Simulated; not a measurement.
Input:

Input:
```yaml
crystal:
  lattice:
    - [2.8685115547, 0.0, 0.0]
    - [0.0, 2.8685115547, 0.0]
    - [0.0, 0.0, 2.8685115547]
  atoms:
    - { symbol: Zn, position: [0.5, 0.5, 0.5] }
    - { symbol: Cu, position: [0.0, 0.0, 0.0] }
kpoints:
  mp_grid: { grid: [14, 14, 14] }
basis: { xc_grid: 2 }
hamiltonian:
  xc: lda
  pseudopotentials: { paw: { folder: ./paw }, kind: paw }
scf:
  occupations: { method: gaussian, width: 0.1 }
relax:
  f_tol: 0.002
  max_steps: 60
  cell: { stress_tol: 0.03 }
output: { eigenvalues: true }
```

Output (shortened):

```
Pseudopotential: Zn, paw, valence charge 12
Pseudopotential: Cu, paw, valence charge 19
Functional definition: SPW92
Crystal: 2 atoms, lattice volume = 23.603 Å³
Basis set: ecut = 420 eV, 461 PW (Γ), exchange–correlation on 40×40×40 points (8 copies of the dense FFT grid, shifted against one another)
Bands: 20, of which v1, the nominal top of the filled ones, is band 16 counted from 1 (15 counted from 0)
Symmetry: 48 space group operations
Space group: Pm-3m (ITA 221), of the structure as read, at distance tolerance 2.9e-5 Å
k-points: 120 of 2744
SCF iter   1: F=—  HF=-9804.475681 eV  |F-HF|=—  |Δ(HF+E_count)|=         —  Δρ=3.20e-1  dr2=1.56e1  ethr=3.10e-3  ⟨swp⟩=5.2  Hψ=11733  notcnv=0
preconditioner: auto → none
SCF iter   2: F=—  HF=-9802.928805 eV  |F-HF|=—  |Δ(HF+E_count)|=    1.55e0  Δρ=1.63e-1  dr2=4.54e0  ethr=3.10e-3  ⟨swp⟩=2.0  Hψ=4506  notcnv=0  defer=49
SCF iter   3: F=—  HF=-9802.276473 eV  |F-HF|=—  |Δ(HF+E_count)|=   6.52e-1  Δρ=4.62e-2  dr2=3.25e-1  ethr=3.10e-3  ⟨swp⟩=2.0  Hψ=3828  notcnv=0  defer=53
SCF iter   4: F=—  HF=-9802.209309 eV  |F-HF|=—  |Δ(HF+E_count)|=   6.72e-2  Δρ=1.23e-2  dr2=2.64e-2  ethr=1.05e-3  ⟨swp⟩=2.5  Hψ=5007  notcnv=0  defer=55
SCF iter   5: F=—  HF=-9802.203307 eV  |F-HF|=—  |Δ(HF+E_count)|=   6.00e-3  Δρ=3.76e-3  dr2=2.56e-3  ethr=8.51e-5  ⟨swp⟩=2.0  Hψ=4124  notcnv=0  defer=55
SCF iter   6: F=—  HF=-9802.203511 eV  |F-HF|=—  |Δ(HF+E_count)|=   2.04e-4  Δρ=2.87e-3  dr2=1.35e-3  ethr=8.26e-6  ⟨swp⟩=2.2  Hψ=4160  notcnv=0  defer=54
SCF iter   7: F=—  HF=-9802.203307 eV  |F-HF|=—  |Δ(HF+E_count)|=   2.03e-4  Δρ=1.07e-3  dr2=1.88e-4  ethr=4.35e-6  ⟨swp⟩=1.1  Hψ=2362  notcnv=0  defer=54
SCF iter   8: F=—  HF=-9802.203275 eV  |F-HF|=—  |Δ(HF+E_count)|=   3.21e-5  Δρ=6.82e-5  dr2=7.86e-7  ethr=6.06e-7  ⟨swp⟩=2.0  Hψ=2693  notcnv=0  defer=54
SCF iter  10: F=-9802.203277 eV  HF=-9802.203277 eV  |F-HF|=1.70e-9  |Δ(HF+E_count)|=   4.59e-9  Δρ=3.25e-6  dr2=1.84e-9  ethr=9.82e-11  ⟨swp⟩=2.1  Hψ=6893  notcnv=0
SCF 1 converged in 10 iterations: F = -9802.203277 eV  dr2 = 1.84e-9
relax step   1: F+E_penalty+E_count = -9802.20327738 eV  Δ(F+E_penalty+E_count) = +0.000e0 eV  max|allowed force component| = 0.0 eV/Å  Δτ_max = 0.0000 Å  P = +0.113 GPa  Ω = 23.603 Å³  (10 SCF iters, dr2 threshold 1.00e-7 eV, accepted)
Crystal: 2 atoms, lattice volume = 23.612 Å³
iter 1 solved again at ethr=1.09e-8 eV; its pass at ethr=3.10e-3 eV (dr2=3.39e-6 eV) is discarded
SCF iter   1: F=—  HF=-9802.203277 eV  |F-HF|=—  |Δ(HF+E_count)|=         —  Δρ=1.41e-4  dr2=3.26e-6  ethr=1.09e-8  ⟨swp⟩=2.1  Hψ=11193  notcnv=0
preconditioner: auto → none
SCF iter   2: F=—  HF=-9802.203277 eV  |F-HF|=—  |Δ(HF+E_count)|=   5.98e-7  Δρ=2.20e-5  dr2=3.12e-8  ethr=1.05e-8  ⟨swp⟩=2.0  Hψ=3002  notcnv=0
iter 3 did not close the SCF: its close was put off for the readings that it lacked (scf_convergence_deferred on its scf_iter line)
SCF iter   3: F=-9802.203277 eV  HF=-9802.203277 eV  |F-HF|=7.26e-9  |Δ(HF+E_count)|=   3.47e-8  Δρ=6.88e-6  dr2=1.06e-8  ethr=1.01e-10  ⟨swp⟩=2.0  Hψ=4250  notcnv=0
iter 4 did not close the SCF: its close was put off for the readings that it lacked (scf_convergence_deferred on its scf_iter line)
SCF iter   4: F=-9802.203277 eV  HF=-9802.203277 eV  |F-HF|=2.58e-10  |Δ(HF+E_count)|=  8.15e-10  Δρ=2.65e-6  dr2=1.02e-9  ethr=3.42e-11  ⟨swp⟩=2.0  Hψ=3021  notcnv=0
iter 5 did not close the SCF: its close was put off for the readings that it lacked (scf_convergence_deferred on its scf_iter line)
SCF iter   5: F=-9802.203277 eV  HF=-9802.203277 eV  |F-HF|=1.39e-9  |Δ(HF+E_count)|=   1.32e-9  Δρ=2.81e-6  dr2=9.61e-10  ethr=3.30e-12  ⟨swp⟩=2.0  Hψ=3770  notcnv=0
SCF iter   6: F=-9802.203277 eV  HF=-9802.203277 eV  |F-HF|=1.82e-11  |Δ(HF+E_count)|=  3.47e-10  Δρ=2.71e-7  dr2=8.41e-12  ethr=3.10e-12  ⟨swp⟩=2.0  Hψ=6732  notcnv=0
SCF 2 converged in 6 iterations: F = -9802.203277 eV  dr2 = 8.41e-12
relax step   2: F+E_penalty+E_count = -9802.20327682 eV  Δ(F+E_penalty+E_count) = +5.578e-7 eV  max|allowed force component| = 0.0 eV/Å  Δτ_max = 0.0000 Å  P = +0.052 GPa  Ω = 23.612 Å³  energy of the carried Pulay correction = -5.318e-6 eV  (6 SCF iters, dr2 …
Crystal: 2 atoms, lattice volume = 23.620 Å³
iter 1 solved again at ethr=7.52e-9 eV; its pass at ethr=3.10e-3 eV (dr2=2.33e-6 eV) is discarded
SCF iter   1: F=—  HF=-9802.203274 eV  |F-HF|=—  |Δ(HF+E_count)|=         —  Δρ=1.17e-4  dr2=2.24e-6  ethr=7.52e-9  ⟨swp⟩=2.1  Hψ=11200  notcnv=0
preconditioner: auto → none
SCF iter   2: F=—  HF=-9802.203274 eV  |F-HF|=—  |Δ(HF+E_count)|=   4.12e-7  Δρ=1.84e-5  dr2=2.17e-8  ethr=7.22e-9  ⟨swp⟩=2.0  Hψ=3012  notcnv=0
SCF iter   3: F=—  HF=-9802.203274 eV  |F-HF|=—  |Δ(HF+E_count)|=   2.37e-8  Δρ=5.73e-6  dr2=7.20e-9  ethr=6.99e-11  ⟨swp⟩=2.0  Hψ=4250  notcnv=0
iter 4 did not close the SCF: its close was put off for the readings that it lacked (scf_convergence_deferred on its scf_iter line)
SCF iter   4: F=-9802.203274 eV  HF=-9802.203274 eV  |F-HF|=1.20e-10  |Δ(HF+E_count)|=  4.40e-10  Δρ=2.25e-6  dr2=6.97e-10  ethr=2.32e-11  ⟨swp⟩=2.0  Hψ=3030  notcnv=0
iter 5 did not close the SCF: its close was put off for the readings that it lacked (scf_convergence_deferred on its scf_iter line)
SCF iter   5: F=-9802.203274 eV  HF=-9802.203274 eV  |F-HF|=1.04e-9  |Δ(HF+E_count)|=  9.86e-10  Δρ=2.43e-6  dr2=7.21e-10  ethr=2.25e-12  ⟨swp⟩=2.0  Hψ=3771  notcnv=0
SCF iter   6: F=-9802.203274 eV  HF=-9802.203274 eV  |F-HF|=5.46e-12  |Δ(HF+E_count)|=  2.64e-10  Δρ=2.34e-7  dr2=6.26e-12  ethr=2.25e-12  ⟨swp⟩=2.1  Hψ=7603  notcnv=0
SCF 3 converged in 6 iterations: F = -9802.203274 eV  dr2 = 6.26e-12
relax step   3: F+E_penalty+E_count = -9802.20327359 eV  Δ(F+E_penalty+E_count) = +3.233e-6 eV  max|allowed force component| = 0.0 eV/Å  Δτ_max = 0.0000 Å  P = +0.000 GPa  Ω = 23.620 Å³  energy of the carried Pulay correction = -9.820e-6 eV  (6 SCF iters, dr2 …
Crystal: 2 atoms, lattice volume = 23.620 Å³
iter 1 solved again at ethr=2.25e-6 eV; its pass at ethr=3.10e-3 eV (dr2=6.97e-4 eV) is discarded
SCF iter   1: F=—  HF=-9802.203284 eV  |F-HF|=—  |Δ(HF+E_count)|=         —  Δρ=3.35e-6  dr2=3.68e-9  ethr=2.25e-6  ⟨swp⟩=2.2  Hψ=16357  notcnv=0
preconditioner: auto → none
SCF iter   2: F=—  HF=-9802.203285 eV  |F-HF|=—  |Δ(HF+E_count)|=   1.07e-6  Δρ=3.52e-6  dr2=2.88e-9  ethr=1.19e-11  ⟨swp⟩=3.9  Hψ=6569  notcnv=0
SCF iter   3: F=—  HF=-9802.203285 eV  |F-HF|=—  |Δ(HF+E_count)|=  5.97e-10  Δρ=1.63e-6  dr2=6.77e-10  ethr=9.30e-12  ⟨swp⟩=1.0  Hψ=2401  notcnv=0
SCF iter   4: F=—  HF=-9802.203285 eV  |F-HF|=—  |Δ(HF+E_count)|=  1.73e-10  Δρ=1.06e-6  dr2=1.21e-10  ethr=2.18e-12  ⟨swp⟩=2.0  Hψ=3481  notcnv=0
SCF iter   5: F=—  HF=-9802.203285 eV  |F-HF|=—  |Δ(HF+E_count)|=  4.73e-11  Δρ=2.68e-7  dr2=2.55e-11  ethr=1.00e-12  ⟨swp⟩=2.0  Hψ=3046  notcnv=0
SCF iter   6: F=-9802.203285 eV  HF=-9802.203285 eV  |F-HF|=0.00e0  |Δ(HF+E_count)|=  7.28e-12  Δρ=7.32e-8  dr2=1.91e-12  ethr=1.00e-12  ⟨swp⟩=4.4  Hψ=10216  notcnv=0
SCF 4 converged in 6 iterations: F = -9802.203285 eV  dr2 = 1.91e-12
relax step   4: F+E_penalty+E_count = -9802.20328475 eV  Δ(F+E_penalty+E_count) = -1.116e-5 eV  max|allowed force component| = 0.0 eV/Å  Δτ_max = 0.0000 Å  P =  0.000 GPa  Ω = 23.620 Å³  stress off target by 2.00e-4 GPa  SCF on the basis re-selected at this …
basis re-selected at this cell: Δ(F+E_penalty+E_count) = -1.116e-5 eV, ΔP =  0.000 GPa vs the last step
the relaxation is at rest under the 48 symmetry operations that the run kept from its start: a minimum is not shown …
SCF converged after 6 iterations
Free energy (F): -9802.203285 eV
Harris-Foulkes:  -9802.203285 eV  (|F-HF|=0.00e0)
Internal energy: -9802.201945 eV  (E = F + TS)
E sigma→0 (E₀):  -9802.202615 eV
Entropy (-TS):   -0.001340 eV (-0.670 meV/atom)
Fermi energy:    15.372635 eV
--- Per-component energies (eV) ---
  E_band       = -295.500758
  E_kinetic    = 414.261231
  E_local      = -6282.761417  (includes V_loc(G=0)·N_el)
  E_nonlocal   = 1711.488225
  E_hartree    = 2583.214049
  E_xc         = -148.921926
  E_vxc        = -143.868390  (∫ρ·V_xc dr)
  E_paw        = -3568.390221  (= ΣΔE_a)
  E_vpaw       = -1161.048969  (= ΣTr[D̂ρ^β])
  E_aug_tail   = 0.000472  (compensation charges beyond the density's cutoff)
  E_ewald      = -4513.099162
  E_core_change = 2.006804  (= ΣΔE_core)
  E_smearing   = -0.001340  (= −TS)
  E_closure    = 0.000000  (closes the sum)
  Σ components = -9802.203285   (vs F -9802.203285, Δ=0.00e0)
  [band-id]    e_kinetic+e_local+e_nonlocal+2·e_hartree+e_vxc+e_vpaw+e_augmentation_tail = -295.500750   (vs E_band -295.500758, Δ=7.85e-6)
--- Forces (eV/Å), atoms counted from 1 ---
  atom   1  Zn     0.00000000     0.00000000     0.00000000
  atom   2  Cu     0.00000000     0.00000000     0.00000000
  max |Σ_I F_I| component: 0.0 eV/Å
--- Stress (GPa, compression-positive) ---
       -0.000200       0.000000       0.000000
        0.000000      -0.000200       0.000000
        0.000000       0.000000      -0.000200
  P = ⅓ Tr σ = -0.0002 GPa (-0.002 kbar)
--- Band table (eV; the first three rows and the last of 120) ---
  k-point 0: bands = ["-97.0194", "-54.8301", "-54.8301", "-54.8301", "4.3325", "7.1782", "7.1782", "8.0062", "8.0062", "8.0062", "11.5293", "11.5293", "12.4639", "12.4639", "12.4639", "21.7420", "21.7420", "21.7420", "27.2032", "27.2032"]
  k-point 1: bands = ["-97.0194", "-54.8309", "-54.8301", "-54.8301", "4.4305", "7.1919", "7.2013", "7.9971", "7.9971", "8.0115", "11.5207", "11.5390", "12.4264", "12.4264", "12.4588", "20.8584", "21.8957", "21.8957", "27.2509", "27.7265"]
  k-point 2: bands = ["-97.0192", "-54.8329", "-54.8299", "-54.8299", "4.7214", "7.2306", "7.2683", "7.9716", "7.9716", "8.0266", "11.4961", "11.5609", "12.3248", "12.3248", "12.4443", "19.1011", "22.3447", "22.3447", "27.3955", "28.1179"]
  k-point 119: bands = ["-97.0168", "-54.8421", "-54.8421", "-54.8421", "7.3286", "7.3286", "7.3286", "8.3751", "8.3751", "10.6650", "10.6650", "10.6650", "12.7501", "12.7501", "19.5775", "19.8824", "19.8824", "19.8824", "20.1313", "20.1313"]
--- Relaxed structure (3 steps of the walk, 3 accepted, 1 SCFs on fresh bases) ---
  F+E_penalty+E_count = -9802.20328475 eV   max|allowed force component| = 0.0 eV/Å   (the final SCF, on the basis selected at the relaxed cell)
  cell:  # Å, volume = 23.6203 Å³
    - [2.8692059581979272, 0.0, 0.0]
    - [0.0, 2.8692059581979272, 0.0]
    - [0.0, 0.0, 2.8692059581979272]
  atoms:
    - { symbol: Zn, position: [0.5, 0.5, 0.5] }
    - { symbol: Cu, position: [0.0, 0.0, 0.0] }
```

Cost: about 17 core-seconds (a rough figure) on shared cores.

The cell was relaxed with LDA under the symmetry of its start. The run is not spin-polarised.

Potentials: the earlier of the program's two PAW sets. The files were generated under PBE; for other functionals the program regenerates the frozen cores, and for LDA and PBEsol the local potential too.

The program is a plane-wave DFT code.
